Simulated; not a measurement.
Consider the following.

Nb$_{6}$Co$_{16}$Si$_{7}$:
```
CELL_PARAMETERS angstrom
      0.00000     5.54543     5.54543
      5.54543     0.00000     5.54543
      5.54543     5.54543     0.00000
ATOMIC_POSITIONS crystal
  Nb 0.20428 0.79572 0.20428
  Nb 0.79572 0.20428 0.79572
  Nb 0.20428 0.79572 0.79572
  Nb 0.79572 0.20428 0.20428
  Nb 0.20428 0.20428 0.79572
  Nb 0.79572 0.79572 0.20428
  Co 0.16691 0.16691 0.16691
  Co 0.83309 0.83309 0.83309
  Co 0.50074 0.83309 0.83309
  Co 0.49926 0.16691 0.16691
  Co 0.16691 0.16691 0.49926
  Co 0.83309 0.83309 0.50074
  Co 0.83309 0.50074 0.83309
  Co 0.16691 0.49926 0.16691
  Co 0.38131 0.38131 0.38131
  Co 0.61869 0.61869 0.61869
  Co 0.14392 0.61869 0.61869
  Co 0.85608 0.38131 0.38131
  Co 0.38131 0.38131 0.85608
  Co 0.61869 0.61869 0.14392
  Co 0.61869 0.14392 0.61869
  Co 0.38131 0.85608 0.38131
  Si 0.50000 0.50000 0.50000
  Si 0.00000 0.50000 0.00000
  Si 0.50000 0.00000 0.00000
  Si 0.50000 0.00000 0.50000
  Si 0.00000 0.50000 0.50000
  Si 0.00000 0.00000 0.50000
  Si 0.50000 0.50000 0.00000
```

This is the r²SCAN-relaxed structure.

Task: All from DFT-r²SCAN with PAW potentials, unless another level is named. Give the electronic character.

Result: metallic (no gap).

Task: Next, the formation energy from the elements (no fitted shifts)?

Result: -0.44 eV/atom.

Task: And the density of states at the Fermi level?

Result: 0.84 states/eV per atom (mean over ±0.08 eV).

Space group Fm-3m. The first step of the workflow began from a Materials Project structure, measured or hypothetical; the Crystallography Open Database copy checked does not list it. Whether it is the stable phase at ambient conditions was not checked. Symmetry was held in the r²SCAN relaxation; whether a distortion lowers the energy is not shown. The run is not spin-polarised. The references are the lowest solids computed at this level, not always the standard phases. Scalar-relativistic: spin–orbit coupling is off unless named, which matters more the heavier the elements.

Potentials: the later of the program's two PAW sets.
